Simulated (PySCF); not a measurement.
## H2FIn (SMILES [F][InH2]): values from several kinds of calculation

```
quantity                         value                     level  conditions
--------------------------  ----------  ------------------------  ----------
dipole moment                   3.35 D  M06-2X/def2-TZVPD, PySCF         [1]
dipole moment                   3.10 D  r2SCAN/def2-TZVPD, PySCF         [1]
highest occupied level       -10.01 eV  M06-2X/def2-TZVPD, PySCF         [1]
highest occupied level        -7.69 eV  r2SCAN/def2-TZVPD, PySCF         [1]
mean static polarisability  35.8 bohr³  M06-2X/def2-TZVPD, PySCF         [1]
mean static polarisability  37.5 bohr³  r2SCAN/def2-TZVPD, PySCF         [1]
orbital gap                    8.58 eV  M06-2X/def2-TZVPD, PySCF         [1]
orbital gap                    5.43 eV  r2SCAN/def2-TZVPD, PySCF         [1]
```

[1] gas phase, geometry r2SCAN-D4/def2-TZVP.

Levels differ between rows, so values are not all on one footing.
